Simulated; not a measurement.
YNi$_{2}$P$_{2}$ in space group I4/mmm (No. 139; P on 4e, Ni on 4d, Y on 2a) at seven volumes, PBE (plane waves, PAW), shape and atoms relaxed at each. One row is withheld.

```json
[
 {"V (Å³/atom)": "12.888", "P (GPa)": "17.12"},
 {"V (Å³/atom)": "13.313", "P (GPa)": "10.40"},
 {"V (Å³/atom)": "13.738", "P (GPa)": "?"},
 {"V (Å³/atom)": "14.163", "P (GPa)": "0.00"},
 {"V (Å³/atom)": "14.588", "P (GPa)": "-3.98"},
 {"V (Å³/atom)": "15.013", "P (GPa)": "-7.30"},
 {"V (Å³/atom)": "15.437", "P (GPa)": "-10.03"}
]
```

**Question.** Fit the shown pressures and predict the withheld one.

**Answer.** P = (3/2)B₀(x^(7/2) − x^(5/2))[1 + (3/4)(B′ − 4)(x − 1)] with x = (V₀/V)^(2/3). Least squares on the six rows gives V₀ = 14.163 Å³/atom, B₀ = 144 GPa, B′ = 4.91. At V = 13.738, x = 1.0205 and P = 4.73 GPa. The run itself gave 4.75 GPa.

The workflow started from an entry of the Crystallography Open Database (COD). Whether it is the stable phase at ambient conditions was not checked. The cell was relaxed with PBE under the symmetry of its start; whether a distortion lowers the energy is not shown. The workflow began spin-polarised and lost its moments.

Potentials: the later of the program's two PAW sets.
